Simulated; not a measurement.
Data:

MoS$_{2}$ (fluorite, space group No. 225), a = b = c = 5.7968 Å, α = β = γ = 90.00°; the cell used has 3 atoms.

This is the PBEsol-relaxed structure.

Problem. All from the unnamed program at the PBEsol level (PAW), unless another level is named. Estimate the highest zone-centre frequency.

Solution. 275 cm⁻¹.

Problem. Predict the Young's modulus.

Solution. 50.9 GPa.

Space group Fm-3m (fluorite). A made-up cell: these elements were put on the sites of a structure type; neither database checked (COD, Materials Project) lists it. It is not the phase usual at ambient conditions (space group No. 160, 194). Symmetry was held in the PBEsol relaxation; of distortions, only those at the zone centre were tested. No spin polarisation was allowed. As this level gives no gap, phonon frequencies hold no LO–TO term and depend on the k-mesh and smearing (Fermi–Dirac, 0.1 eV here). On the denser mesh and wider smearing of the elastic run this cell carries a stress of 0.3 GPa.

Potentials: the earlier of the program's two PAW sets. The files were generated under PBE; for other functionals the program regenerates the frozen cores, and for LDA and PBEsol the local potential too.
